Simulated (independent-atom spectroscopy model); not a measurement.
Model calculation of the specular X-ray reflectivity by Parratt recursion with Névot-Croce roughness and Henke factors; no beam divergence or background; θ is the grazing angle of incidence, not 2θ. Photon energy 6930.3 eV (λ = 1.7890 Å).

Task: A film of ZnO lies on Al₂O₃ (density 3.95 g/cm³, roughness 0.3 nm). What thickness, density and surface roughness give this curve?

(θ (°), log₁₀ R): (0.070, 0.00), (0.090, -0.01), (0.110, -0.01), (0.130, -0.01), (0.150, -0.01), (0.170, -0.01), (0.190, -0.01), (0.210, -0.02), (0.230, -0.02), (0.250, -0.02), (0.270, -0.03), (0.290, -0.03), (0.310, -0.04), (0.330, -0.05), (0.350, -0.10), (0.370, -0.43), (0.390, -0.64), (0.410, -0.90), (0.430, -1.18), (0.450, -1.11), (0.470, -1.29), (0.490, -1.58), (0.510, -1.55), (0.530, -1.53), (0.550, -1.70), (0.570, -1.94), (0.590, -1.93), (0.610, -1.87), (0.630, -1.95), (0.650, -2.17), (0.670, -2.28), (0.690, -2.20), (0.710, -2.18), (0.730, -2.30), (0.750, -2.50), (0.770, -2.55), (0.790, -2.47), (0.810, -2.45), (0.830, -2.57), (0.850, -2.75)

Result: The curve was made with thickness 46 nm, density 5.02 g/cm³ and roughness 0.32 nm. In a fit the fringe spacing fixes the thickness, the fringe contrast, and the critical angle where the film's is the higher one, the density, and the decay at high angle the roughness. Three successive clear minima on this grid, from 0.57° to 0.77°, give λ/(2Δsin θ) ≈ 51 nm without a refraction correction.
